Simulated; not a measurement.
TiSnS:
```xyz
6
Lattice="3.8383 0.0000 0.0000 0.0000 3.8383 0.0000 0.0000 0.0000 7.8073" Properties=species:S:1:pos:R:3 pbc="T T T"
Ti     0.0000     1.9192     5.4907
Ti     1.9192     0.0000     2.3166
Sn     0.0000     0.0000     0.0000
Sn     1.9192     1.9192     0.0000
S      1.9192     0.0000     4.8199
S      0.0000     1.9192     2.9874
```
The run is spin-polarised; directions of the spins, atom by atom: ↑ ↑ 0 0 0 0.

Relaxed with DFT-r²SCAN with PAW potentials. Indices refer to the conventional cell of P4/nmm, a = b = 3.8383 Å, c = 7.8073 Å, α = β = γ = 90.00°.

Problem. Simulate the powder diffraction pattern (neutron, λ = 1.5401 Å; lines above 1 %) up to 2θ = 90°.

Solution. Simulated powder pattern, neutron, λ = 1.5401 Å (kinematic, ideal powder, no thermal factors, coherent scattering alone; the 30 strongest lines at most, above 1 %, up to 2θ = 90°):

```json
[
 {"2θ (°)": "11.32", "d (Å)": "7.807", "I/Imax (%)": "100", "hkl": "(001)"},
 {"2θ (°)": "22.75", "d (Å)": "3.904", "I/Imax (%)": "85", "hkl": "(002)"},
 {"2θ (°)": "25.84", "d (Å)": "3.445", "I/Imax (%)": "82", "hkl": "(101)"},
 {"2θ (°)": "32.68", "d (Å)": "2.737", "I/Imax (%)": "44", "hkl": "(102)"},
 {"2θ (°)": "32.96", "d (Å)": "2.714", "I/Imax (%)": "45", "hkl": "(110)"},
 {"2θ (°)": "34.42", "d (Å)": "2.602", "I/Imax (%)": "12", "hkl": "(003)"},
 {"2θ (°)": "34.96", "d (Å)": "2.564", "I/Imax (%)": "93", "hkl": "(111)"},
 {"2θ (°)": "40.43", "d (Å)": "2.228", "I/Imax (%)": "13", "hkl": "(112)"},
 {"2θ (°)": "47.31", "d (Å)": "1.919", "I/Imax (%)": "16", "hkl": "(200)"},
 {"2θ (°)": "48.40", "d (Å)": "1.878", "I/Imax (%)": "50", "hkl": "(113)"},
 {"2θ (°)": "48.81", "d (Å)": "1.864", "I/Imax (%)": "25", "hkl": "(201)"},
 {"2θ (°)": "53.12", "d (Å)": "1.722", "I/Imax (%)": "73", "hkl": "(202)"},
 {"2θ (°)": "54.69", "d (Å)": "1.677", "I/Imax (%)": "43", "hkl": "(211)"},
 {"2θ (°)": "58.15", "d (Å)": "1.585", "I/Imax (%)": "77", "hkl": "(114)"},
 {"2θ (°)": "58.69", "d (Å)": "1.571", "I/Imax (%)": "32", "hkl": "(212)"},
 {"2θ (°)": "59.10", "d (Å)": "1.561", "I/Imax (%)": "26", "hkl": "(005)"},
 {"2θ (°)": "59.81", "d (Å)": "1.545", "I/Imax (%)": "19", "hkl": "(203)"},
 {"2θ (°)": "69.14", "d (Å)": "1.357", "I/Imax (%)": "8.9", "hkl": "(220)"},
 {"2θ (°)": "70.33", "d (Å)": "1.337", "I/Imax (%)": "14", "hkl": "(221)"},
 {"2θ (°)": "73.37", "d (Å)": "1.289", "I/Imax (%)": "7.1", "hkl": "(214)"},
 {"2θ (°)": "73.85", "d (Å)": "1.282", "I/Imax (%)": "45", "hkl": "(222)"},
 {"2θ (°)": "75.16", "d (Å)": "1.263", "I/Imax (%)": "14", "hkl": "(301)"},
 {"2θ (°)": "78.60", "d (Å)": "1.216", "I/Imax (%)": "11", "hkl": "(302)"},
 {"2θ (°)": "78.75", "d (Å)": "1.214", "I/Imax (%)": "22", "hkl": "(310)"},
 {"2θ (°)": "78.95", "d (Å)": "1.211", "I/Imax (%)": "69", "hkl": "(205)"},
 {"2θ (°)": "79.58", "d (Å)": "1.203", "I/Imax (%)": "13", "hkl": "(223)"},
 {"2θ (°)": "79.89", "d (Å)": "1.199", "I/Imax (%)": "50", "hkl": "(311)"},
 {"2θ (°)": "82.04", "d (Å)": "1.173", "I/Imax (%)": "27", "hkl": "(116)"},
 {"2θ (°)": "83.27", "d (Å)": "1.159", "I/Imax (%)": "8.6", "hkl": "(312)"},
 {"2θ (°)": "88.86", "d (Å)": "1.100", "I/Imax (%)": "44", "hkl": "(313)"}
]
```

The start of the workflow was typed in or built on a structure type; neither database checked (COD, Materials Project) lists it. Its standing as an ambient phase is unchecked. The cell was relaxed with r²SCAN under the symmetry of its start; whether a distortion lowers the energy is not shown. Magnetic state: ferromagnetic, the only order run, not a proven ground state. Other orbital occupations within this spin state were not tried. No Hubbard U is applied. Scalar-relativistic: spin–orbit coupling is off unless named, which matters more the heavier the elements.

Potentials: the earlier of the program's two PAW sets. The files were generated under PBE; for other functionals the program regenerates the frozen cores, and for LDA and PBEsol the local potential too.
